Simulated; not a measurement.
CsAlMo$_{2}$O$_{8}$ in space group P-3m1 (No. 164; Pearson symbol hP12) at seven volumes, the unnamed program at the PBEsol level (PAW), shape and atoms relaxed at each. One row is withheld.

| V (Å³/atom) | P (GPa) | gap on the k-mesh (eV) |
|---|---|---|
| 16.368 | 3.30 | 3.99 |
| 16.907 | 1.88 | 3.98 |
| 17.447 | 0.79 | 3.97 |
| 17.986 | 0.00 | 3.96 |
| 18.526 | -0.58 | 3.96 |
| 19.065 | ? | ? |
| 19.605 | -1.28 | 3.95 |

Task: Fit the shown pressures and predict the withheld one.

Result: P = (3/2)B₀(x^(7/2) − x^(5/2))[1 + (3/4)(B′ − 4)(x − 1)] with x = (V₀/V)^(2/3). Least squares on the six rows gives V₀ = 17.985 Å³/atom, B₀ = 22.9 GPa, B′ = 9.52. At V = 19.065, x = 0.9619 and P = -1.00 GPa. The run itself gave -0.99 GPa.

Task: Do the same for the gap.

Result: A parabola in y = ln(V/V₀) gives E_g = 3.96 + (-0.2)y + (1)y² eV; at y = 0.0583 that is 3.95 eV. The run gave 3.95 eV.

The workflow started from a Materials Project entry (that database holds measured and hypothetical structures alike); the Crystallography Open Database files this formula in space group No. 164, but the cells were not matched. Its standing as an ambient phase is unchecked. The cell was relaxed with PBEsol under the symmetry of its start; its stability against distortions is not shown here. No spin polarisation was allowed. No Hubbard U is applied. Scalar-relativistic: spin–orbit coupling is off unless named, which matters more the heavier the elements.

Potentials: the later of the program's two PAW sets.
